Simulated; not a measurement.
LaAlO3 (cubic perovskite, Pm-3m) at seven volumes, PBEsol in a plane-wave PAW code, scaled uniformly. One row is withheld.

```tsv
V (Å³/atom)	P (GPa)
9.764	23.90
10.086	14.63
10.408	6.74
10.730	-0.01
11.051	?
11.373	-10.69
11.695	-14.89
```

Problem. Fit the shown pressures and predict the withheld one.

Solution. P = (3/2)B₀(x^(7/2) − x^(5/2))[1 + (3/4)(B′ − 4)(x − 1)] with x = (V₀/V)^(2/3). Least squares on the six rows gives V₀ = 10.730 Å³/atom, B₀ = 207 GPa, B′ = 4.24. At V = 11.051, x = 0.9805 and P = -5.73 GPa. The run itself gave -5.77 GPa.

This is a known high-temperature phase of the composition, computed here at zero pressure and temperature. The PBEsol relaxation kept the symmetry of its start. At this level the phase is dynamically unstable (imaginary phonons). Scalar-relativistic: spin–orbit coupling is off unless named, which matters more the heavier the elements.

Potentials: the earlier of the program's two PAW sets. The files were generated under PBE; for other functionals the program regenerates the frozen cores, and for LDA and PBEsol the local potential too.
